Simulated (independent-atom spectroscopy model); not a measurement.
DyZn: calculated X-ray and electron spectroscopy data

Density 8.385 g/cm³ (from a cell in the Crystallography Open Database); formula mass 228 g/mol; mass fractions Dy 71.3 %, Zn 28.7 %.

**Electron mean free paths.** Calculated: TPP-2M for λ, Dirac partial waves of free atoms for elastic scattering, and the effective attenuation length L = λ(1 − 0.738 ω), ω being the single-scattering albedo. The TPP-2M gap parameter is set to 0, which shortens the paths if the solid is an insulator. Both formulas are extrapolated above 2 keV.

TPP-2M valence count per formula unit: 21; free-electron plasmon energy 25.3 eV.

```tsv
energy (eV)	inelastic λ (nm)	elastic (nm)	transport (nm)	albedo	attenuation length (nm)
100	0.462	0.328	1.61	0.223	0.386
200	0.589	0.446	1.67	0.260	0.476
449	0.946	0.660	2.27	0.294	0.740
1200	1.91	1.08	5.49	0.258	1.55
1400	2.15	1.18	6.52	0.248	1.76
2390	3.27	1.57	12.6	0.205	2.77
3000	3.92	1.78	17.0	0.188	3.38
5000	5.95	2.38	34.5	0.147	5.31
```

**X-ray fluorescence.** Simulated primary fluorescence of a thick homogeneous sample (Sherman equation, xraylib cascade cross sections); no secondary enhancement or detector response. Only a fixed set of main lines is modelled (Kα, Kβ; from Sc Lℓ, Lη, Lα, Lβ1-4,6,15, Lγ1-3; from Gd Mα and Mβ, which are rough), and Siegbahn partners within 80 eV are merged at their weighted mean. Lines under 1 keV or 0.3 % are left out.

Conditions: 22.163 keV photons, incidence 30°, take-off 60° from the surface.

```
energy (keV)  assignment  relative intensity  depth (μm)
       1.012    Zn Lα1,2                0.37        0.46
       1.291    Dy Mα1,2                0.33        0.33
       5.743       Dy Lℓ                 2.3         3.4
       6.491    Dy Lα1,2                69.8         4.4
       6.534       Dy Lη                 1.2         4.4
       7.204      Dy Lβ4                13.0         5.3
       7.248      Dy Lβ1                54.2         5.4
       7.370      Dy Lβ3                18.9         5.5
       7.374      Dy Lβ6                0.87         5.5
       7.636   Dy Lβ2,15                15.9         5.9
       8.426      Dy Lγ1                 6.6         3.8
       8.631    Zn Kα1,2               100.0         3.1
       8.737    Dy Lγ2,3                 4.6         3.2
       9.572    Zn Kβ1,3                15.1         3.4
```

The depth is the 1/e sampling depth of each line in this geometry.

**Photon attenuation.** Mixture-rule values, computed from tabulated elemental coefficients (Elam et al. 2002): photoabsorption, coherent and incoherent scattering.

| hν (keV) | μ/ρ (cm²/g) | half-value layer (mm) | photo (%) | coherent (%) | incoherent (%) |
| --- | --- | --- | --- | --- | --- |
| 8.048 | 245.9 | 0.00336 | 98.4 | 1.6 | 0.0 |
| 20 | 44.64 | 0.0185 | 96.7 | 3.2 | 0.2 |
| 59.54 | 9.674 | 0.0854 | 95.9 | 3.0 | 1.2 |
| 68 | 6.868 | 0.120 | 95.0 | 3.4 | 1.6 |
| 80 | 4.529 | 0.183 | 93.6 | 3.9 | 2.5 |
| 90.2 | 3.318 | 0.249 | 92.3 | 4.3 | 3.4 |
| 100 | 2.539 | 0.326 | 90.9 | 4.7 | 4.4 |
| 150 | 0.9147 | 0.904 | 82.2 | 6.4 | 11.4 |
| 300 | 0.2152 | 3.84 | 52.0 | 7.6 | 40.4 |
| 346 | 0.1720 | 4.81 | 44.5 | 7.3 | 48.2 |

**Photoelectron survey.** Peak areas are calculated for a homogeneous solid (computed cross sections, dipole angular factors, TPP-2M paths, tabulated binding energies of the elements, no chemical shifts). The TPP-2M gap parameter is set to 0, which shortens the paths if the solid is an insulator. At this photon energy non-dipole terms are ignored and TPP-2M is extrapolated. Listed are full shells bound by more than 14 eV, with kinetic energy above 150 eV and area above 1 % of the strongest (a doublet is listed only if both partners pass the cuts on binding and kinetic energy, and then whole if its stronger partner passes 1 %); Auger lines and the 2s levels of N, O and F are left out, and shallow levels are bands in real solids.

Conditions: photon energy 9251.7 eV, 54.7° between source and analyser.

```
binding energy (eV)  assignment  relative intensity
               26.3       Dy 5p                 3.1
               49.9       Dy 5s                 1.6
               88.6    Zn 3p3/2                 1.6
               91.4    Zn 3p1/2                0.88
              139.8       Zn 3s                 3.4
              153.6       Dy 4d                10.8
              293.2    Dy 4p3/2                14.7
              333.5    Dy 4p1/2                 8.8
              414.2       Dy 4s                 9.3
             1021.8    Zn 2p3/2                11.3
             1044.9    Zn 2p1/2                 6.2
             1196.2       Zn 2s                21.0
             1292.0    Dy 3d5/2                28.7
             1333.0    Dy 3d3/2                21.5
             1676.0    Dy 3p3/2                59.5
             1842.0    Dy 3p1/2                34.4
             2047.0       Dy 3s                32.0
             7790.0    Dy 2p3/2               100.0
             8581.0    Dy 2p1/2                33.4
             9046.0       Dy 2s                 9.4
```
